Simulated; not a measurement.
BaNbHO$_{2}$: computed property card

BaNbHO$_{2}$:
```cif
data_HBaNbO2
_chemical_formula_sum 'Ba1 Nb1 O2 H1'
_space_group_name_H-M_alt 'P4/mmm'
_space_group_IT_number 123
_space_group_name_Hall '-P 4 2'
_cell_length_a 4.10610
_cell_length_b 4.10610
_cell_length_c 3.91528
_cell_angle_alpha 90.000
_cell_angle_beta 90.000
_cell_angle_gamma 90.000
loop_
_atom_site_label
_atom_site_type_symbol
_atom_site_symmetry_multiplicity
_atom_site_Wyckoff_symbol
_atom_site_fract_x
_atom_site_fract_y
_atom_site_fract_z
_atom_site_occupancy
Ba1 Ba 1 d 0.50000 0.50000 0.50000 1
Nb1 Nb 1 a 0.00000 0.00000 0.00000 1
O1 O 2 f 0.00000 0.50000 0.00000 1
H1 H 1 b 0.00000 0.00000 0.50000 1
```

Space group P4/mmm (No. 123); conventional cell a = 4.106 Å, b = 4.106 Å, c = 3.915 Å, α = 90.00°, β = 90.00°, γ = 90.00°.

Method: DFT-PBEsol with PAW potentials. Geometry: relaxed at this level of theory. Other levels are named where they apply.

### Cell and energy

```yaml
volume_per_atom: 13.20 Å³
density: 6.62 g/cm³
Formation energy from the elements (no fitted shifts): -1971 meV/atom
```

### Electronic structure

```yaml
electronic_character: metallic (no gap)
Density of states at the Fermi level: 0.31 states/eV per atom (mean over ±0.08 eV)
Gap with spin–orbit coupling: none (metallic)
```

### Magnetism

```yaml
magnetic_order: non-magnetic (starting moments vanished)
```

### Mechanics

```yaml
Bulk modulus (Birch–Murnaghan fit): 134 GPa
Pressure derivative B′: 4.6
```

### Phonons

```yaml
highest_zone_centre_frequency: 1372 cm⁻¹
zone_centre_stability: no imaginary mode at Γ
```

The start of the workflow was typed in or built on a structure type; neither database checked (COD, Materials Project) lists it. Whether it is the stable phase at ambient conditions was not checked. The cell was relaxed with PBEsol under the symmetry of its start. The workflow began spin-polarised and lost its moments. As this level gives no gap, phonon frequencies hold no LO–TO term and depend on the k-mesh and smearing (Fermi–Dirac, 0.1 eV here). The references are the lowest solids computed at this level, not always the standard phases (solids in place of the gases). Scalar-relativistic: spin–orbit coupling is off unless named, which matters more the heavier the elements.

Potentials: the earlier of the program's two PAW sets. The files were generated under PBE; for other functionals the program regenerates the frozen cores, and for LDA and PBEsol the local potential too.
